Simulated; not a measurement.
Relaxed TiPbO₃ (cubic perovskite):

```yaml
crystal:
  lattice:
    - [3.96654, 0.00000, 0.00000]
    - [0.00000, 3.96654, 0.00000]
    - [0.00000, 0.00000, 3.96654]
  atoms:
    - { symbol: Pb, position: [0.00000, 0.00000, 0.00000] }
    - { symbol: Ti, position: [0.50000, 0.50000, 0.50000] }
    - { symbol: O, position: [0.00000, 0.50000, 0.50000] }
    - { symbol: O, position: [0.50000, 0.50000, 0.00000] }
    - { symbol: O, position: [0.50000, 0.00000, 0.50000] }
```

Level of theory: PBE (plane waves to 420 eV, PAW, scalar-relativistic). k mesh 7×7×7 (Γ-centred), Fermi-Dirac smearing 0.05 eV. Spin-orbit coupling is left out, though Pb is heavy. The PAW data are the program's earlier set. This is a high-temperature form of TiPbO3. TiPbO3 is run without spin polarisation. TiPbO3 was relaxed with its symmetry unable to fall.

One atom of the cell was then moved (with its periodic images), all else fixed, and the forces (eV/Å) came out as:

```csv
atom,Fx,Fy,Fz
Pb1,0.097,0.000,0.000
Ti2,-0.193,0.000,0.000
O3,-2.482,0.000,0.000
O4,-0.059,0.000,0.000
O5,2.637,0.000,0.000
```

Question: Which atom was moved, and by which vector (Å)?

Answer: O5, by (-0.59, 0.00, 0.00), 0.59 Å in all.

(For displaced atoms, the force is minus the slope of the energy, and its curvature is a force constant, which sets phonon frequencies.)
